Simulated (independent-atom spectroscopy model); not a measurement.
Electron backscattering and penetration of YbGaGe

Material: YbGaGe, density 8.077 g/cm³ (from a DFT-relaxed cell). Monte Carlo simulation with 6000 electron tracks, free-atom Dirac elastic cross sections and the Joy-Luo stopping power; no straggling, secondaries or channelling.

Input settings:

```yaml
task: "sem"
elements: ["Yb", "Ga", "Ge"]
counts: [1, 1, 1]
density: 8.077   # g/cm^3
beam_energy: [15, 20, 30]   # keV
tilt: 70   # deg
```

Beam tilt 70° from the normal.

```
beam (keV)  backscatter coefficient  mean exit energy / beam energy  depth holding 99 % of tracks (nm)  median deposition depth (nm)  radius holding 90 % of exits (nm)
        15                     0.65                            0.84                                660                           170                                370
        20                     0.66                            0.85                               1100                           260                                570
        30                     0.66                            0.85                               2100                           520                               1100
```

Run: 1.2 s of CPU time on 1 thread of Intel(R) Xeon(R) Processor @ 2.60GHz (shared host), peak memory 0.87 GiB.
